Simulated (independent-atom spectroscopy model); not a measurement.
**X-ray reflectivity of CuO / HfO₂ / Si₃N₄ / TaN / InP**

Model calculation of the specular X-ray reflectivity by Parratt recursion with Névot-Croce roughness and Henke factors; no beam divergence or background; θ is the grazing angle of incidence, not 2θ. Photon energy 10000 eV; layers from the top.

```
layer  density (g/cm³)  thickness (nm)  roughness of its top (nm)
  CuO             5.77            8.69                        0.1
 HfO₂             9.26            11.5                       0.94
Si₃N₄              2.9            12.1                       0.29
  TaN            12.64            1.66                       0.55
  InP             4.81       substrate                       0.51
```

| θ (°) | log₁₀ R |
| --- | --- |
| 0.07 | -0.02 |
| 0.09 | -0.03 |
| 0.11 | -0.04 |
| 0.13 | -0.04 |
| 0.15 | -0.05 |
| 0.17 | -0.06 |
| 0.19 | -0.08 |
| 0.21 | -0.10 |
| 0.23 | -0.12 |
| 0.25 | -0.17 |
| 0.27 | -0.22 |
| 0.29 | -0.34 |
| 0.31 | -0.66 |
| 0.33 | -1.66 |
| 0.35 | -1.92 |
| 0.37 | -1.55 |
| 0.39 | -1.72 |
| 0.41 | -1.53 |
| 0.43 | -1.45 |
| 0.45 | -1.78 |
| 0.47 | -3.34 |
| 0.49 | -1.91 |
| 0.51 | -1.46 |
| 0.53 | -1.42 |
| 0.55 | -1.66 |
| 0.57 | -2.34 |
| 0.59 | -3.71 |
| 0.61 | -2.40 |
| 0.63 | -2.31 |
| 0.65 | -2.78 |
| 0.67 | -3.84 |
| 0.69 | -2.53 |
| 0.71 | -2.22 |
| 0.73 | -2.28 |
| 0.75 | -2.71 |
| 0.77 | -3.15 |
| 0.79 | -2.54 |
| 0.81 | -2.26 |
| 0.83 | -2.27 |
| 0.85 | -2.57 |
| 0.87 | -3.41 |
| 0.89 | -3.75 |
| 0.91 | -2.96 |
| 0.93 | -2.89 |
| 0.95 | -3.30 |
| 0.97 | -4.94 |
| 0.99 | -3.19 |
| 1.01 | -2.76 |
| 1.03 | -2.69 |
| 1.05 | -2.88 |

The reflectivity stays below one half from 0.29° on. Away from its ends the grid shows 8 minima deeper than 0.02 in log₁₀ R, and log₁₀ R is -2.9 at 1.05°.
